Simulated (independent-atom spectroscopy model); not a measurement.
# Photoelectron survey of KCSN

Material: KCSN, density 1.927 g/cm³ (from a cell in the Crystallography Open Database). Simulated without chemical shifts from Dirac-Slater cross sections, dipole angular factors and TPP-2M paths; analyser transmission is flat. The TPP-2M gap parameter is set to 0, which shortens the paths if the solid is an insulator. Listed are full shells bound by more than 14 eV, with kinetic energy above 150 eV and area above 1 % of the strongest (a doublet is listed only if both partners pass the cuts on binding and kinetic energy, and then whole if its stronger partner passes 1 %); Auger lines and the 2s levels of N, O and F are left out, and shallow levels are bands in real solids.

Input settings:

```yaml
task: "xps"
elements: ["K", "C", "S", "N"]
counts: [1, 1, 1, 1]
density: 1.927   # g/cm^3
photon_energy: 1486.7   # eV
source_analyser_angle: 54.7   # deg
valence_electrons: 16
tpp_gap_parameter: 0.0   # eV
```

Conditions: photon energy 1486.7 eV, 54.7° between source and analyser.

Peaks as binding energy (eV) (assignment, relative intensity): 18.0 (C 2s, 2.1), 18.3 (K 3p, 16.3), 34.8 (K 3s, 12.8), 162.5 (S 2p3/2, 45.8), 163.6 (S 2p1/2, 23.4), 230.9 (S 2s, 57.7), 284.2 (C 1s, 38.3), 294.6 (K 2p3/2, 100.0), 297.3 (K 2p1/2, 51.2), 378.6 (K 2s, 83.9), 401.6 (N 1s, 64.0).

Question: How do the shares of the listed intensity compare with the atomic fractions?

Answer: K: 53.3 % of the intensity, 25.0 % of the atoms; S: 25.6 % of the intensity, 25.0 % of the atoms; N: 12.9 % of the intensity, 25.0 % of the atoms; C: 8.1 % of the intensity, 25.0 % of the atoms. Subshell cross sections and mean free paths differ from peak to peak.
